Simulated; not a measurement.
**Eu2CN2Cl2 with scf.initial_density.chi_scale, scf.convergence.dr2_threshold changed**

Computed with a plane-wave PAW code (scalar-relativistic, PAW set soft_2): PBE+U (Eu 5 eV), collinear spin, 420 eV cutoff, k-mesh 2×2×2 shifted by half a step. These are the settings of the reference run.

Cell:

```
cell
1.0
     1.0145    0.0000   -7.2448
    -4.8443   -6.3988    0.0013
    -4.8443    6.3988    0.0013
Eu C N Cl
6 3 6 6
Direct
  0.2712 0.0155 0.3489
  0.2712 0.3489 0.0155
  0.2712 0.6822 0.6822
  0.7288 0.6511 0.9845
  0.7288 0.9845 0.6511
  0.7288 0.3178 0.3178
  0.5000 0.3333 0.6667
  0.5000 0.6667 0.3333
  0.5000 0.0000 0.0000
  0.5532 0.2175 0.5509
  0.5532 0.5509 0.2175
  0.5532 0.8842 0.8842
  0.4468 0.4491 0.7825
  0.4468 0.7825 0.4491
  0.4468 0.1158 0.1158
  0.8525 0.9631 0.2964
  0.8525 0.2964 0.9631
  0.8525 0.6298 0.6298
  0.1475 0.7036 0.0369
  0.1475 0.0369 0.7036
  0.1475 0.3702 0.3702
```

The reference run of this cell is solved again as a single point with these keys changed:

| key | reference run | changed run |
| --- | --- | --- |
| scf.initial_density.chi_scale | not typed | 0.0 |
| scf.convergence.dr2_threshold | not typed | 1e-09 |

Does this change matter?



| quantity | reference run | changed run |
| --- | --- | --- |
| energy, changed less reference (meV an atom) | 0 | 0.0 |
| pressure (GPa) | 0.0 | 0.0 |
| largest force (eV/Å) | 0.00 | 0.00 |
| gap on the mesh (eV) | 3.15 | 3.15 |
| moment of the cell (μB) | 42.00 | 42.00 |

It took 16 iterations.

Caveats: the reference run: open f or d shells may hold a state above the lowest; a single point, atoms not relaxed again; semilocal functionals make gaps too small and can close them.

Time and hardware: 4 timed runs behind this (inputs of 7 to 21 atoms) took 4.6 to 35 s of wall time each, on 8 threads of Intel Xeon 6975P-C (Granite Rapids). For example: PBE+U single point (21 atoms), 4.9 s; PBE+U cell relaxation (7 atoms), 35 s. Launch command: `dft run input.yaml --threads 8 --pin off --max-ram 14336MiB --backend cpu --events-out ev --progress --plain --runs-dir out`. This isn't a like-for-like benchmark. The hosts were shared with other jobs. The program was a development build.
